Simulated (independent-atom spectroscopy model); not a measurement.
X-ray reflectivity of InP / B₄C / Si

Simulated: specular X-ray reflectivity by Parratt recursion with Névot-Croce roughness and Henke factors; no beam divergence or background; θ is the grazing angle of incidence, not 2θ. Photon energy 6930.3 eV; layers from the top.

| layer | density (g/cm³) | thickness (nm) | roughness of its top (nm) |
| --- | --- | --- | --- |
| InP | 4.31 | 3.47 | 0.11 |
| B₄C | 2.18 | 3.1 | 0.89 |
| Si | 2.33 | substrate | 0.31 |

```
θ (°)  log₁₀ R
  0.1    -0.03
 0.15    -0.05
  0.2    -0.07
 0.25    -0.15
  0.3    -0.88
 0.35    -1.21
  0.4    -1.42
 0.45    -1.58
  0.5    -1.71
 0.55    -1.82
  0.6    -1.93
 0.65    -2.04
  0.7    -2.14
 0.75    -2.26
  0.8    -2.37
 0.85    -2.49
  0.9    -2.62
 0.95    -2.76
    1    -2.90
 1.05    -3.05
  1.1    -3.20
 1.15    -3.35
  1.2    -3.48
 1.25    -3.61
  1.3    -3.71
 1.35    -3.78
  1.4    -3.83
 1.45    -3.87
  1.5    -3.91
 1.55    -3.94
  1.6    -3.98
 1.65    -4.03
  1.7    -4.08
 1.75    -4.14
  1.8    -4.20
 1.85    -4.26
  1.9    -4.31
 1.95    -4.36
    2    -4.40
 2.05    -4.43
  2.1    -4.45
 2.15    -4.47
  2.2    -4.50
 2.25    -4.52
  2.3    -4.55
 2.35    -4.59
  2.4    -4.63
 2.45    -4.68
  2.5    -4.73
 2.55    -4.79
  2.6    -4.85
 2.65    -4.90
  2.7    -4.95
 2.75    -4.99
  2.8    -5.02
 2.85    -5.05
  2.9    -5.06
 2.95    -5.08
    3    -5.09
 3.05    -5.11
```

The reflectivity stays below one half from 0.3° on. Away from its ends the grid shows no minima deeper than 0.02 in log₁₀ R, and log₁₀ R is -5.1 at 3.05°.
